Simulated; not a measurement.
SiSnO$_{3}$ in space group P4mm (No. 99; Si on 1b, Sn on 1a, O on 1b, O on 2c) at seven volumes, r²SCAN (plane waves, PAW), shape and atoms relaxed at each. One row is withheld.

```csv
V (Å³/atom),P (GPa),gap on the k-mesh (eV)
10.347,11.59,1.08
10.688,7.10,1.12
11.029,?,?
11.370,0.01,1.31
11.712,-2.81,1.41
12.053,-5.24,1.51
12.394,-7.28,1.58
```

### Question
Fit the shown pressures and predict the withheld one.

### Answer
Third-order Birch–Murnaghan: P = (3/2)B₀(x^(7/2) − x^(5/2))[1 + (3/4)(B′ − 4)(x − 1)] with x = (V₀/V)^(2/3). Least squares on the six rows gives V₀ = 11.370 Å³/atom, B₀ = 101.0 GPa, B′ = 4.15. At V = 11.029, x = 1.0205 and P = 3.28 GPa. The run itself gave 3.28 GPa.

### Question
Do the same for the gap.

### Answer
A parabola in y = ln(V/V₀) gives E_g = 1.31 + (3.0)y + (4)y² eV; at y = -0.0305 that is 1.22 eV. The run gave 1.20 eV.

The cell is a constructed one: a structure type filled with these elements; neither database checked (COD, Materials Project) lists it. Whether it is the stable phase at ambient conditions was not checked. The cell was relaxed with r²SCAN under the symmetry of its start; its stability against distortions is not shown here. Scalar-relativistic: spin–orbit coupling is off unless named, which matters more the heavier the elements.

Potentials: the later of the program's two PAW sets.
